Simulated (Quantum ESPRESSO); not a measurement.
AlBO3, space group R-3c (No. 167):

```
AlBO3
1.0
    2.25274     1.30062     4.63431
   -2.25274     1.30062     4.63431
    0.00000    -2.60124     4.63431
Al B O
2 2 6
Direct
  0.50000   0.50000   0.50000
  0.00000   0.00000   0.00000
  0.75000   0.75000   0.75000
  0.25000   0.25000   0.25000
  0.75000   0.44209   0.05791
  0.25000   0.55791   0.94209
  0.05791   0.75000   0.44209
  0.94209   0.25000   0.55791
  0.44209   0.05791   0.75000
  0.55791   0.94209   0.25000
```
The cell comes from the Materials Project (a computed structure). It is AlBO3 in R-3c; whether this form has been observed was not checked. Stability against distortions was not tested.

| site | Wyckoff letter | site symmetry |
|---|---|---|
| Al | b | -3 |
| B | a | 32 |
| O | e | 2 |

Cores are frozen. Against all-electron runs on small test molecules, this scheme's |Vzz| missed by −7 % on Al, +19 % on B, −2 to +6 % on O.

Problem. Where does symmetry force the field gradient to vanish or to be axial, and what does a PBE PAW density (pw.x of a modified build of Quantum ESPRESSO, JTH datasets) with the all-electron reconstruction of Petrilli and co-workers give?

Solution. 
```csv
site,by symmetry,Vzz (a.u.),η_Q
Al,"axial, η = 0 (an axis of order 3 or more)",-0.044,0.00
B,"axial, η = 0 (an axis of order 3 or more)",0.358,0.00
O,η is free,-0.849,0.40
```
